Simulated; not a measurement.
NbAlB:
```yaml
crystal:
  lattice:
    - [1.65232, -7.30606, 0.00000]
    - [1.65232, 7.30606, 0.00000]
    - [0.00000, 0.00000, 3.10470]
  atoms:
    - { symbol: Al, position: [0.69992, 0.30008, 0.25000] }
    - { symbol: Al, position: [0.30008, 0.69992, 0.75000] }
    - { symbol: B, position: [0.46926, 0.53074, 0.75000] }
    - { symbol: B, position: [0.53074, 0.46926, 0.25000] }
    - { symbol: Nb, position: [0.08801, 0.91199, 0.75000] }
    - { symbol: Nb, position: [0.91199, 0.08801, 0.25000] }
```

Relaxed with PBEsol. Special points in fractions of this cell's reciprocal vectors: Γ (0.000, 0.000, 0.000); Y (-0.500, 0.500, 0.000); C0 (-0.263, 0.737, 0.000); Σ0 (0.263, 0.263, 0.000); Z (0.000, 0.000, 0.500); A0 (0.263, 0.263, 0.500); E0 (-0.263, 0.737, 0.500); T (-0.500, 0.500, 0.500); S (0.000, 0.500, 0.000); R (0.000, 0.500, 0.500).

List the band energies nearest the Fermi level at these points for DFT-PBEsol with PAW potentials.

In eV from the Fermi level; about four levels below and three above (degenerate sets whole), none deeper than 8.9 eV; points with the same levels are listed once.

| k | below | above |
|---|---|---|
| Γ | -3.19 -2.95 -2.40 -2.13 | 0.45 1.53 1.85 |
| Y | -3.18 -2.72 -2.50 -1.40 | 1.25 1.57 1.84 |
| C0 | -2.66 -1.52 -0.40 -0.04 | 0.50 1.92 2.60 |
| Z | -2.86 -2.86 -2.27 -2.27 | 1.13 1.13 1.39 1.39 |
| A0 | -1.32 -1.32 -0.69 -0.69 | 3.09 3.09 3.39 3.39 |
| T | -2.84 -2.84 -2.56 -2.56 | 0.98 0.98 1.37 1.37 |
| S | -2.94 -1.41 -0.40 -0.05 | 0.50 2.02 2.26 |
| R | -1.27 -1.27 -0.66 -0.66 | 3.14 3.14 3.21 3.21 |

Space group Cmcm. The start of the workflow was typed in or built on a structure type; neither database checked (COD, Materials Project) lists it. Its standing as an ambient phase is unchecked. The PBEsol relaxation kept the symmetry of its start; its stability against distortions is not shown here. No spin polarisation was allowed. Scalar-relativistic: spin–orbit coupling is off unless named, which matters more the heavier the elements.

Potentials: the earlier of the program's two PAW sets. The files were generated under PBE; for other functionals the program regenerates the frozen cores, and for LDA and PBEsol the local potential too.
